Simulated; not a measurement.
Sr3SbN:
```
CELL_PARAMETERS angstrom
      5.13169     0.00000     0.00000
      0.00000     5.13169     0.00000
      0.00000     0.00000     5.13169
ATOMIC_POSITIONS crystal
  Sr 0.00000 0.50000 0.50000
  Sr 0.50000 0.00000 0.50000
  Sr 0.50000 0.50000 0.00000
  Sb 0.00000 0.00000 0.00000
  N  0.50000 0.50000 0.50000
```

Relaxed with PBEsol. Special points in fractions of this cell's reciprocal vectors: Γ (0.000, 0.000, 0.000); X (0.000, 0.500, 0.000); M (0.500, 0.500, 0.000); R (0.500, 0.500, 0.500).

Problem. List the band energies nearest the valence-band maximum at these points for the unnamed program at the PBEsol level (PAW).

Solution. In eV from the valence-band maximum; about four levels below and three above (degenerate sets whole), none deeper than 8.9 eV; points with the same levels are listed once.

```tsv
k	below	above
Γ	-0.97 -0.97 -0.97 0.00 0.00 0.00	0.18 0.18 1.11
X	-1.36 -1.36 -0.59 -0.59	1.44 1.91 2.07
M	-1.64 -1.58 -1.58 -0.88	2.12 2.90 2.90
R	-2.48 -2.48 -2.48 -1.63 -1.63 -1.63	1.86 1.86 1.86
```

Space group Pm-3m (anti-perovskite). The first step of the workflow began from a Materials Project structure, measured or hypothetical; the Crystallography Open Database copy checked does not list it. Its standing as an ambient phase is unchecked. The cell was relaxed with PBEsol under the symmetry of its start; its stability against distortions is not shown here. Spin–orbit coupling is left out wherever it is not named.

Potentials: the later of the program's two PAW sets.
